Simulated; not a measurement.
Clean, relaxed (001) surface of P, space group Cmce (No. 64) (top face towards +c; atoms held fixed, by place in the list: 1, 2, 3, 4):

```yaml
crystal:
  lattice:
    - [3.31741, 0.00000, 0.00000]
    - [-1.65871, 5.14536, 0.00000]
    - [0.00000, 0.00000, 24.78262]
  atoms:
    - { symbol: P, position: [0.89472, 0.78943, 0.34298] }
    - { symbol: P, position: [0.39472, 0.78943, 0.40298] }
    - { symbol: P, position: [0.60528, 0.21057, 0.42766] }
    - { symbol: P, position: [0.10528, 0.21057, 0.48766] }
    - { symbol: P, position: [0.88666, 0.77275, 0.49545] }
    - { symbol: P, position: [0.35367, 0.70662, 0.55422] }
    - { symbol: P, position: [0.55897, 0.11686, 0.58513] }
    - { symbol: P, position: [0.08937, 0.17785, 0.63920] }
```

All numbers below come from DFT PBEsol, scalar-relativistic, plane waves, PAW. Plane waves to 420 eV, a k mesh through Γ of 9×6×1 on the computed 8-atom cell and Gaussian smearing (0.10 eV); no spin polarisation. The cell repeats along c with a dipole correction in the vacuum.

N2 is adsorbed on the top face, one adsorbate per 17.1 Å², and relaxed from 3 starting sites (fractions of a and b). E_ads counts from the clean slab and the free adsorbate (spin-polarised where it has unpaired electrons); negative means bound. Heights count from the highest slab atom after relaxation. With the adsorbate the cell is lengthened along c to keep the vacuum.

| start | ends at | E_ads (eV) | height (Å) |
| --- | --- | --- | --- |
| top (P) at (0.09, 0.18) | not bound | 0.01 | 4.13 |
| hollow (P-P-P) at (0.42, 0.84) | not bound | 0.00 | 2.46 |
| bridge (P-P) at (0.59, 0.18) | not bound | 0.00 | 3.23 |

It doesn't bind at this level of theory (ends above -0.1 eV count as unbound; no dispersion correction).

Each end is the local minimum or symmetric point that its start leads to. The slab is only 7.8 Å thick, so the energies aren't converged with thickness.

Wall time of the runs, where recorded: PBEsol cell relaxation (4 atoms), 65 s; PBEsol relaxation (5 runs, 2 to 10 atoms), 28 s to 16 min each. They ran on one thread of Intel Xeon 6975P-C (Granite Rapids) or Intel Xeon at 2.5 GHz (Skylake/Cascade Lake), where recorded. Launch command of the longest: `dft run input.yaml --threads 1 --pin off --max-ram 2560MiB --backend cpu --events-out ev --progress --plain --runs-dir out`. Each time covers all that its run computed. Some hosts were shared, and the program was a development build.
